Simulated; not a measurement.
GdSe:
```
GdSe
1.0
    0.00000     2.91054     2.91054
    2.91054     0.00000     2.91054
    2.91054     2.91054     0.00000
Gd Se
1 1
Direct
  0.00000   0.00000   0.00000
  0.50000   0.50000   0.50000
```
Starting moments (μB, in the order of the atoms Gd Se): 7.1 0.0.

Relaxed with r²SCAN. Special points in fractions of this cell's reciprocal vectors: Γ (0.000, 0.000, 0.000); X (0.500, 0.000, 0.500); U (0.625, 0.250, 0.625); K (0.375, 0.375, 0.750); L (0.500, 0.500, 0.500); W (0.500, 0.250, 0.750).

Problem. List the band energies nearest the Fermi level at these points for r²SCAN (plane waves, PAW).

Solution. In eV from the Fermi level; about four levels below and three above (degenerate sets whole), none deeper than 8.9 eV; points with the same levels are listed once.

| k | below | above |
|---|---|---|
| Γ ↑ | -3.10 -3.10 -3.10 -0.43 -0.43 -0.43 | 0.40 0.40 0.83 |
| X ↑ | -5.59 -3.95 -3.95 -2.32 | 1.55 2.61 3.08 3.08 |
| U ↑ | -5.49 -5.44 -4.65 -0.64 | 2.49 2.58 2.90 |
| L ↑ | -6.21 -6.20 -5.31 -5.31 | 2.14 2.16 2.16 |
| W ↑ | -6.21 -5.35 -5.20 -5.20 | 0.72 0.72 2.33 |
| Γ ↓ | -3.57 -3.57 -3.57 | 0.35 0.35 0.35 |
| X ↓ | -5.29 -4.11 -4.11 -1.79 | 0.71 0.74 0.77 0.77 |
| U ↓ | -5.45 -5.18 -4.65 -0.40 | 0.65 0.71 0.76 |
| L ↓ | -6.92 -5.15 -5.15 | 0.40 0.65 0.65 |
| W ↓ | -5.40 -5.00 -5.00 | 0.34 0.34 0.75 0.75 |

Space group Fm-3m (rock salt). The workflow started from an entry of the Crystallography Open Database (COD). Whether it is the stable phase at ambient conditions was not checked. The r²SCAN relaxation kept the symmetry of its start; its stability against distortions is not shown here. Magnetic state: ferromagnetic, the only order run, not a proven ground state. The cell computed holds one magnetic atom, so no antiferromagnetic order was within reach. Caveat: open 4f shells can settle in a state that is not the lowest. Other orbital occupations within this spin state were not tried. No Hubbard U is applied. The compound may be a true metal, but semilocal functionals without U, or a wrong spin order, can also close a gap. Spin–orbit coupling is left out wherever it is not named.

Potentials: the later of the program's two PAW sets.
